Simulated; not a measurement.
The relaxed structure here is a generated cell of CdAu: the first start was made by placing the elements on the sites of a structure type, and the end was not matched to a known phase here, so it may be hypothetical.

The end point of a relaxation of CdAu. These are PBE (plane waves to 420 eV, PAW, scalar-relativistic) values and carry that method's errors.

```cif
data_Au2Cd2
_chemical_formula_sum 'Cd2 Au2'
_space_group_name_H-M_alt 'P 1'
_space_group_IT_number 1
_cell_length_a 4.84251
_cell_length_b 4.84251
_cell_length_c 5.52469
_cell_angle_alpha 90.000
_cell_angle_beta 90.000
_cell_angle_gamma 120.000
loop_
_space_group_symop_operation_xyz
  'x, y, z'
loop_
_atom_site_label
_atom_site_type_symbol
_atom_site_fract_x
_atom_site_fract_y
_atom_site_fract_z
_atom_site_occupancy
Cd1 Cd 0.33333 0.66667 0.25000 1
Cd2 Cd 0.66667 0.33333 0.75000 1
Au1 Au 0.33333 0.66667 0.75000 1
Au2 Au 0.66667 0.33333 0.25000 1
```

Find the space group and the Wyckoff positions (tolerance 0.01 Å).

Space group P6₃/mmc (No. 194); a = 4.843 Å, b = 4.843 Å, c = 5.525 Å, α = 90.00°, β = 90.00°, γ = 120.00°

```tsv
atom	site	symmetry	x	y	z
Cd	2c	-6m2	0.3333	0.6667	0.2500
Au	2d	-6m2	0.6667	0.3333	0.2500
```

Give the shortest distances between elements (the closest pairs, up to four, under 3.6 Å).

Au–Cd 2.76 Å.

Volume per atom: 28.05 Å³
Density: 9.16 g/cm³
Band gap: zero (metallic)
Density of states at the Fermi level: about 0.31 states/eV/atom (0.05 eV Fermi–Dirac broadening, 11×11×9 k-mesh)

No spin polarisation in the result.

The run could not lose the symmetry of its start: the end is stationary, and may be a saddle point rather than a minimum.

All atoms sit on sites fixed by symmetry, so only the cell could relax.
